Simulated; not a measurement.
The relaxed structure here is a generated cell of Al2O3: the first start was made by a random draw of sites in a space group, and the end was not matched to a known phase here, so it may be hypothetical. Known forms of Al2O3 include space group No. 167.

A relaxed structure of Al2O3. Space group Pm-3m (No. 221). Method: PBEsol (plane waves to 420 eV, PAW, scalar-relativistic).

```cif
data_Al2O3
_chemical_formula_sum 'Al2 O3'
_space_group_name_H-M_alt 'P 1'
_space_group_IT_number 1
_cell_length_a 3.59093
_cell_length_b 3.59093
_cell_length_c 3.59093
_cell_angle_alpha 90.000
_cell_angle_beta 90.000
_cell_angle_gamma 90.000
loop_
_space_group_symop_operation_xyz
  'x, y, z'
loop_
_atom_site_label
_atom_site_type_symbol
_atom_site_fract_x
_atom_site_fract_y
_atom_site_fract_z
_atom_site_occupancy
Al1 Al 0.50000 0.50000 0.50000 1
Al2 Al 0.00000 0.00000 0.00000 1
O1 O 0.50000 0.00000 0.00000 1
O2 O 0.00000 0.50000 0.00000 1
O3 O 0.00000 0.00000 0.50000 1
```

```yaml
volume_per_atom: 9.26 Å³
band_gap: no gap (metallic)
Density of states at the Fermi level: about 0.27 states/eV/atom (0.05 eV Fermi–Dirac broadening, 13×13×13 k-mesh)
shortest_distances: Al–O 1.80 Å; O–O 2.54 Å; Al–Al 3.11 Å
k-mesh: 13×13×13
```

No spin polarisation in the result.

The run could not lose the symmetry of its start: the end is stationary, and may be a saddle point rather than a minimum.

All atoms sit on sites fixed by symmetry, so only the cell could relax.
